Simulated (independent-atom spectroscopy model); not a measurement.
**X-ray reflectivity of Zr / Rh / Si**

Simulated: specular X-ray reflectivity by Parratt recursion with Névot-Croce roughness and Henke factors; no beam divergence or background; θ is the grazing angle of incidence, not 2θ. Photon energy 17479.3 eV; layers from the top.

```tsv
layer	density (g/cm³)	thickness (nm)	roughness of its top (nm)
Zr	5.73	1.8	0.6
Rh	11.24	15.4	0.56
Si	2.33	substrate	0.68
```

(θ (°), log₁₀ R): (0.080, -0.01), (0.110, -0.01), (0.140, -0.02), (0.170, -0.03), (0.200, -0.10), (0.230, -0.88), (0.260, -1.17), (0.290, -1.32), (0.320, -3.08), (0.350, -2.12), (0.380, -2.09), (0.410, -2.82), (0.440, -3.52), (0.470, -2.91), (0.500, -3.08), (0.530, -3.61), (0.560, -3.90), (0.590, -3.92), (0.620, -3.89), (0.650, -3.90), (0.680, -4.27), (0.710, -5.42), (0.740, -4.43), (0.770, -4.21), (0.800, -4.56), (0.830, -6.06), (0.860, -4.86), (0.890, -4.61), (0.920, -4.90), (0.950, -5.73), (0.980, -5.31), (1.010, -5.08), (1.040, -5.33), (1.070, -5.96), (1.100, -5.85), (1.130, -5.65), (1.160, -5.85), (1.190, -6.40), (1.220, -6.49), (1.250, -6.31), (1.280, -6.48), (1.310, -6.99), (1.340, -7.25), (1.370, -7.08), (1.400, -7.22), (1.430, -7.70), (1.460, -8.17), (1.490, -8.02), (1.520, -8.09), (1.550, -8.50)

The reflectivity stays below one half from 0.23° on. Away from its ends the grid shows 10 minima deeper than 0.02 in log₁₀ R, and log₁₀ R is -8.5 at 1.55°. Above the critical angle this step would barely resolve the fastest fringes.
